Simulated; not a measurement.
La₄MgNiO₈ — field gradients at the nuclei

The cell is a Materials Project structure (computed, not necessarily an observed phase), atoms as given.

```cif
data_La4MgNiO8
_symmetry_space_group_name_H-M 'Cmmm'
_symmetry_Int_Tables_number 65
_cell_length_a 5.5406
_cell_length_b 12.5311
_cell_length_c 5.5363
_cell_angle_alpha 90.000
_cell_angle_beta 90.000
_cell_angle_gamma 90.000
loop_
_atom_site_label
_atom_site_type_symbol
_atom_site_symmetry_multiplicity
_atom_site_Wyckoff_symbol
_atom_site_fract_x
_atom_site_fract_y
_atom_site_fract_z
La1 La 4 i 0.5000 0.6367 0.0000
La3 La 4 j 0.5000 0.8633 0.5000
Mg Mg 2 b 0.5000 0.0000 0.0000
Ni Ni 2 d 0.0000 0.0000 0.5000
O7 O 4 i 0.5000 0.8213 0.0000
O9 O 8 o 0.2514 0.0000 0.2490
O11 O 4 j 0.5000 0.3211 0.5000
```

One atom of each set is listed; the run and its k-mesh use a cell of 14 atoms with edges of 6.85, 6.85, 5.54 Å.

Method: Kohn–Sham DFT, PBE, plane waves and PAW, scalar-relativistic, collinear spin, 420 eV cutoff, Γ-centred 4×4×4 k-points, Fermi–Dirac smearing 0.02 eV. Start moments as typed (μB): 2 on each Ni, none on the rest.

C_Q = eQV_zz/h, which is 24.18 MHz for Q = 1 b and V_zz = 10²¹ V/m²; η = (V_xx − V_yy)/V_zz.

La-139: I = 7/2, Q = 206.0 mb; 25Mg: I = 5/2, Q = 199.4 mb; Ni-61: I = 3/2, Q = 162.0 mb; 17O: I = 5/2, Q = -25.58 mb. Nuclear quadrupole moments: year-2017 set (Pyykkö).

(1) Give the quadrupolar parameters of the distinct sites.

Answers

(1) 

| site | atoms | first shell | V_zz (10²¹ V/m²) | η | C_Q (MHz) |
| --- | --- | --- | --- | --- | --- |
| La1 | 2 | 9 O at 2.31–2.82 Å | -17.09 | 0.02 | -85.1 |
| La3 | 2 | 9 O at 2.31–2.82 Å | -15.91 | 0.01 | -79.2 |
| Mg | 1 | 6 O at 1.95–2.24 Å | 2.94 | 0.00 | 14.2 |
| Ni | 1 | 6 O at 1.97–2.24 Å | 9.97 | 0.01 | 39.0 |
| O7 | 2 | 1 Mg at 2.24 Å, 1 La at 2.31 Å, angle 180°; also 4 La at 2.82 Å | -2.82 | 0.01 | 1.74 |
| O9 | 4 | 1 Mg at 1.95 Å, 1 Ni at 1.97 Å, angle 180°; also 4 La at 2.60 Å | 1.13 | 0.56 | -0.701 |
| O11 | 2 | 1 Ni at 2.24 Å, 1 La at 2.31 Å, angle 180°; also 4 La at 2.82 Å | -0.13 | 0.02 | 0.081 |

At O7, O9 and O11 V_zz points along the line of its two bonds (within 1°) in each case. At La1 and La3 V_zz points along its shortest bond, to O (within 1°) in each case.

Without spin–orbit coupling (the program notes it for La) the gradients can shift by some per cent, and by up to a factor of two, as the program warns. With these PAW files V_zz is typically within 2 to 3 % of all-electron values, but misses above 10 % occur on Ni. With a gap of 0.4 eV on this mesh, small gradients can still move by 0.1 × 10²¹ V/m² or more as the k-mesh gets denser. All moments are parallel here, as the start or the cell imposes; many such compounds order antiparallel, where fields and spin densities carried over to other atoms largely cancel. The magnetic order is the one that the run reached from its start moments, not necessarily the measured one.

Cost: the run behind this (14 atoms in its input) took 5 min (wall time) on one thread of Arm Neoverse N1, with a peak memory of 0.89 GiB. Launch command: `dft run input.yaml --threads 1 --pin off --max-ram 3072MiB --backend cpu --events-out ev --progress --plain --runs-dir out`. The host was shared with other jobs. The program was a development build.
